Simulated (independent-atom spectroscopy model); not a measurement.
# Ion backscattering of LiErSe₂

Material: LiErSe₂, density 6.127 g/cm³ (from a DFT-relaxed cell). Simulated ion backscattering from a thin film (Rutherford cross sections with L'Ecuyer screening, mean atomic weights, no energy loss or resonances); ideal resolution, and atoms about as light as the ion give no peak.

Conditions: 2 MeV ⁴He ions, scattering angle 160°.

| energy (keV) | assignment | relative intensity | kinematic factor | cross section (b/sr) |
| --- | --- | --- | --- | --- |
| 155 | Li | 0.092 | 0.0773 | 0.00575 |
| 1643 | Se | 50.2 | 0.8214 | 1.58 |
| 1823 | Er | 100.0 | 0.9113 | 6.28 |

Question: How do the shares of the listed intensity compare with the atomic fractions?

Answer: Er: 66.5 % of the intensity, 25.0 % of the atoms; Se: 33.4 % of the intensity, 50.0 % of the atoms; Li: 0.1 % of the intensity, 25.0 % of the atoms. The Rutherford cross section grows roughly as Z².
